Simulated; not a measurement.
A starting guess for As:

```
CELL_PARAMETERS angstrom
      0.00000     2.91558     2.91558
      2.91558     0.00000     2.91558
      2.91558     2.91558     0.00000
ATOMIC_POSITIONS crystal
  As 0.00000 0.00000 0.00000
  As 0.25000 0.25000 0.25000
```

Problem. What pressure does plane-wave PAW PBE find here?

Solution. 9.0 GPa.

Problem. Cell and atoms are relaxed under the start's symmetry. What changes?

Solution. The volume grows by 16.2 % and the energy changes by -101 meV/atom; space group Fd-3m. Structure at the end of this first relaxation, on a coarse k-mesh:
```
CELL_PARAMETERS angstrom
      0.00000     3.06559     3.06559
      3.06559     0.00000     3.06559
      3.06559     3.06559     0.00000
ATOMIC_POSITIONS crystal
  As 0.00000 0.00000 0.00000
  As 0.25000 0.25000 0.25000
```

The start of the workflow was typed in or built on a structure type; neither database checked (COD, Materials Project) lists it. It is not the phase usual at ambient conditions (space group No. 166). Symmetry was held in the PBE relaxation; its stability against distortions is not shown here.

Potentials: the earlier of the program's two PAW sets.
